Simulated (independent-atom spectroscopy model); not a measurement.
Simulated ion backscattering from a thin film (Rutherford cross sections with L'Ecuyer screening, mean atomic weights, no energy loss or resonances); ideal resolution, and atoms about as light as the ion give no peak. Conditions: 2 MeV ⁷Li ions, scattering angle 150°.

Question: Which composition gives this spectrum?

| energy (keV) | relative intensity |
| --- | --- |
| 659 | 3.3 |
| 1568 | 57.6 |
| 1680 | 100.0 |

In this model the signal per atom, relative to the largest, is 0.0328 for the peak at 659, 0.576 for the peak at 1568, 1.00 for the peak at 1680.

A. SmMgAg
B. Sm₂Mg₂Ag₃
C. Sm₂Mg₃Ag
D. Sm₂Mg₃Ag₂

Answer: A. Assignments: 659 Mg, 1568 Ag, 1680 Sm. Intensity over signal per atom gives Mg 3.3/0.0328 ≈ 100, Ag 57.6/0.576 ≈ 100, Sm 100.0/1.00 ≈ 100, in the ratio 1 : 1 : 1.
